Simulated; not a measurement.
# PbO-type AcS

The computed numbers are results of PBE, scalar-relativistic (no spin polarisation) in a plane-wave PAW code at 600 eV, Γ-centred 8×8×6 mesh, 0.05 eV Gaussian smearing; PAW files: the program's generated set soft_2.

```
Ac S
1.0
     5.07574    0.00000    0.00000
     0.00000    5.07574    0.00000
     0.00000    0.00000    6.66577
Ac S
2 2
Direct
  0.50000 0.00000 0.21645
  0.00000 0.50000 0.78355
  0.00000 0.00000 0.00000
  0.50000 0.50000 0.00000
```

The start was a prototype's sites filled with these elements, not a measured cell.

The cell above was scaled in volume, and shape and atoms were relaxed at each volume within its symmetry. Energies are counted from the cell above.

The cell is relaxed to zero pressure at this level.

```json
{"V (Å³/atom)": "41.216", "ΔE (meV/atom)": "4.48", "P from the stress (GPa)": "0.84"}
{"V (Å³/atom)": "42.074", "ΔE (meV/atom)": "1.11", "P from the stress (GPa)": "0.40"}
{"V (Å³/atom)": "42.933", "ΔE (meV/atom)": "0.00", "P from the stress (GPa)": "-0.01"}
{"V (Å³/atom)": "43.791", "ΔE (meV/atom)": "1.04", "P from the stress (GPa)": "-0.40"}
{"V (Å³/atom)": "44.650", "ΔE (meV/atom)": "4.00", "P from the stress (GPa)": "-0.74"}
```

Q: Do the energies and the pressures agree? Compare −ΔE/ΔV between neighbouring points (1 meV/Å³ = 0.1602 GPa) with the mean of their pressures.

A: 
| interval (Å³/atom) | −ΔE/ΔV (GPa) | mean P (GPa) |
| --- | --- | --- |
| 41.22 to 42.07 | 0.6 | 0.6 |
| 42.07 to 42.93 | 0.2 | 0.2 |
| 42.93 to 43.79 | -0.2 | -0.2 |
| 43.79 to 44.65 | -0.6 | -0.6 |
They differ by 0.02 GPa at most.

Q: What do the two routes give for V0, B0 and B0′?

A: A third-order Birch–Murnaghan fit of the energies: V0 = 42.94 Å³/atom, B0 = 19.7 GPa, B0′ = 3.0. A polynomial of P in ln V, with B = −dP/d ln V at P = 0: V0 = 42.90 Å³/atom, B0 = 20 GPa, B0′ = 2.9.

B0·V0 = 19.7 GPa × 42.94 Å³ = 5.28 eV/atom sets the scale: near the minimum ΔE ≈ ½ B0 V0 x², with x = V/V0 − 1, and a pressure of 0.20 GPa squeezes the volume by about 1 %. At the ends of the curve: x = −4.0 % predicts 4.2 meV/atom and the run gives 4.5; x = +4.0 % predicts 4.2 meV/atom and the run gives 4.0. Compression costs more and expansion less than the parabola says, since the crystal stiffens as it shrinks; B0′ measures that.

For elements this heavy, spin–orbit coupling would shift levels and gaps; it isn't included here. The run is a metal.

Wall-clock times with 4 atoms in the input, where recorded: PBE fixed-volume relaxation (4 runs), 3.6 to 4 min each; PBE single point, 3.7 min. They ran on 2 threads (processor not recorded). This isn't a like-for-like benchmark. The program was a development build.
